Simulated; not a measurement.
Nb2O5:
```
CELL_PARAMETERS angstrom
     14.37609     1.89978     0.00000
    -14.37609     1.89978     0.00000
    -10.17778     0.00000    14.49529
ATOMIC_POSITIONS crystal
  Nb 0.93865 0.06135 0.89844
  Nb 0.06135 0.93865 0.10156
  Nb 0.34165 0.65835 0.89941
  Nb 0.65835 0.34165 0.10059
  Nb 0.20782 0.79218 0.90206
  Nb 0.79218 0.20782 0.09794
  Nb 0.07507 0.92493 0.90237
  Nb 0.92493 0.07507 0.09763
  Nb 0.97963 0.02037 0.62917
  Nb 0.02037 0.97963 0.37083
  Nb 0.84513 0.15487 0.62852
  Nb 0.15487 0.84513 0.37148
  Nb 0.24760 0.75240 0.63259
  Nb 0.75240 0.24760 0.36741
  Nb 0.11215 0.88785 0.63324
  Nb 0.88785 0.11215 0.36676
  O  0.42548 0.57452 0.91135
  O  0.57452 0.42548 0.08865
  O  0.87015 0.12985 0.92585
  O  0.12985 0.87015 0.07415
  O  0.72657 0.27343 0.93852
  O  0.27343 0.72657 0.06148
  O  0.58857 0.41143 0.94483
  O  0.41143 0.58857 0.05517
  O  0.48078 0.51922 0.64715
  O  0.51922 0.48078 0.35285
  O  0.33111 0.66889 0.64038
  O  0.66889 0.33111 0.35962
  O  0.77003 0.22997 0.64187
  O  0.22997 0.77003 0.35813
  O  0.62361 0.37639 0.64431
  O  0.37639 0.62361 0.35569
  O  0.28546 0.71454 0.91474
  O  0.71454 0.28546 0.08526
  O  0.14471 0.85529 0.91324
  O  0.85529 0.14471 0.08676
  O  0.01497 0.98503 0.94024
  O  0.98503 0.01497 0.05976
  O  0.89804 0.10196 0.77617
  O  0.10196 0.89804 0.22383
  O  0.30415 0.69585 0.77641
  O  0.69585 0.30415 0.22359
  O  0.16893 0.83107 0.78023
  O  0.83107 0.16893 0.21977
  O  0.02456 0.97544 0.78285
  O  0.97544 0.02456 0.21715
  O  0.90812 0.09188 0.63128
  O  0.09188 0.90812 0.36872
  O  0.18749 0.81251 0.63714
  O  0.81251 0.18749 0.36286
  O  0.05214 0.94786 0.64809
  O  0.94786 0.05214 0.35191
  O  0.93476 0.06524 0.49956
  O  0.06524 0.93476 0.50044
  O  0.79184 0.20816 0.49878
  O  0.20816 0.79184 0.50122
```

Relaxed with r²SCAN. Special points in fractions of this cell's reciprocal vectors: Γ (0.000, 0.000, 0.000); C (0.257, 0.257, 0.000); C2 (-0.257, 0.743, 0.000); Y2 (-0.500, 0.500, 0.000); M2 (-0.500, 0.500, 0.500); D (-0.250, 0.750, 0.500); D2 (0.250, 0.250, 0.500); A (0.000, 0.000, 0.500); L2 (0.000, 0.500, 0.500); V2 (0.000, 0.500, 0.000).

List the band energies nearest the valence-band maximum at these points for r²SCAN in a plane-wave PAW code.

In eV from the valence-band maximum; about four levels below and three above (degenerate sets whole), none deeper than 8.9 eV; points with the same levels are listed once.

| k | below | above |
|---|---|---|
| Γ | -0.69 -0.66 -0.54 -0.43 | 2.16 2.58 2.59 |
| C | -0.21 -0.19 -0.01 0.00 | 2.84 3.35 3.45 |
| Y2 | -0.68 -0.65 -0.60 -0.41 | 2.29 2.47 2.49 |
| M2 | -0.66 -0.66 -0.65 -0.37 | 2.33 2.37 2.56 |
| D | -0.20 -0.19 -0.01 0.00 | 2.85 3.28 3.40 |
| A | -0.67 -0.67 -0.53 -0.48 | 2.29 2.32 2.64 |
| L2 | -0.20 -0.19 -0.01 0.00 | 2.84 3.31 3.43 |
| V2 | -0.21 -0.19 -0.01 0.00 | 2.85 3.28 3.51 3.51 |

Space group C2/m. The workflow started from a Materials Project entry (that database holds measured and hypothetical structures alike); the Crystallography Open Database copy checked does not list it. COD files the formula under space group No. 3, 15, 139. Its standing as an ambient phase is unchecked. The cell was relaxed with r²SCAN under the symmetry of its start; whether a distortion lowers the energy is not shown. No spin polarisation was allowed. Spin–orbit coupling is left out wherever it is not named.

Potentials: the earlier of the program's two PAW sets.
